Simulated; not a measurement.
TiPbO3:
```
TiPbO3
1.0
    3.83884     0.00000     0.00000
    0.00000     3.83884     0.00000
    0.00000     0.00000     4.78169
Pb Ti O
1 1 3
Direct
  0.00000   0.00000   0.95738
  0.50000   0.50000   0.51633
  0.50000   0.50000   0.15244
  0.50000   0.00000   0.62752
  0.00000   0.50000   0.62752
```

Tensor components refer to the Cartesian frame of this cell.

### Question
Give the high-frequency dielectric tensor and the Born effective charge tensors of the independent atoms from DFPT, plane-wave PAW PBE.

### Answer

ε∞:
```
6.18  0.00  0.00
0.00  6.18  0.00
0.00  0.00  5.89
```
Z* of atom 1 (Pb), rows: field, columns: displacement, in e:
```
3.48  0.00  0.00
0.00  3.48  0.00
0.00  0.00  3.29
```
Z* of atom 2 (Ti), rows: field, columns: displacement, in e:
```
5.34  0.00  0.00
0.00  5.34  0.00
0.00  0.00  4.60
```
Z* of atom 3 (O), rows: field, columns: displacement, in e:
```
-1.74   0.00   0.00
 0.00  -1.74   0.00
 0.00   0.00  -4.02
```
Z* of atom 4 (O), rows: field, columns: displacement, in e:
```
-2.58   0.00   0.00
 0.00  -4.50   0.00
 0.00   0.00  -1.93
```

Static charges for comparison (Bader): Pb1 +1.37, Ti2 +2.18, O3 -1.11, O4 -1.22 e. Born charges measure polarisation by displacement and can exceed these by far.

Space group P4mm. Its axis ratio c/a = 1.25 departs by over 6 % from that of the usual cell of this phase: another minimum, or an error of the functional. The cell was relaxed with PBE under the symmetry of its start; phonons on a q-mesh show no instability. No spin polarisation was allowed. Spin–orbit coupling is left out wherever it is not named.

Potentials: the later of the program's two PAW sets.
